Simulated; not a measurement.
CaCl2 in space group Pnnm (No. 58; Ca on 2a, Cl on 4g), PBE (plane waves, PAW), all energies at zero smearing, with the estimated change up to a 700 eV cutoff added, with one set of potentials and settings (totals compare only within such a set). Cell of 6 atoms (2 Ca, 4 Cl): -7966.197 eV.

```
element             reference phase  E (eV/atom)
-------  --------------------------  -----------
Ca       Fm-3m, 1 atoms in the cell   -1816.8597
Cl        Cmce, 4 atoms in the cell   -1079.4982
```

Formation energy per atom, worked out: (-7966.197 − 2×(-1816.8597) − 4×(-1079.4982))/6 = -2.414 eV/atom (-233 kJ per mol of atoms), at 0 K, without zero-point energy or fitted corrections.

The first step of the workflow began from a Materials Project structure, measured or hypothetical; the Crystallography Open Database files this formula in space group No. 58, but the cells were not matched. Its standing as an ambient phase is unchecked. The PBE relaxation kept the symmetry of its start; whether a distortion lowers the energy is not shown. The references are the lowest solids computed at this level, not always the standard phases (solids in place of the gases).

Potentials: the later of the program's two PAW sets.
